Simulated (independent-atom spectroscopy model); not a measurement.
Simulated ion backscattering from a thin film (Rutherford cross sections with L'Ecuyer screening, mean atomic weights, no energy loss or resonances); ideal resolution, and atoms about as light as the ion give no peak. Conditions: 1 MeV ⁴He ions, scattering angle 165°.

Q: Which composition gives this spectrum?

```
energy (keV)  relative intensity
         520                42.2
         869               100.0
```

In this model the signal per atom, relative to the largest, is 0.0603 for the peak at 520, 1.00 for the peak at 869.

A. Mg₇Cd
B. MgCd₃
C. Mg₂Cd
D. MgCd

A: A. Assignments: 520 Mg, 869 Cd. Intensity over signal per atom gives Mg 42.2/0.0603 ≈ 700, Cd 100.0/1.00 ≈ 100, in the ratio 7 : 1.
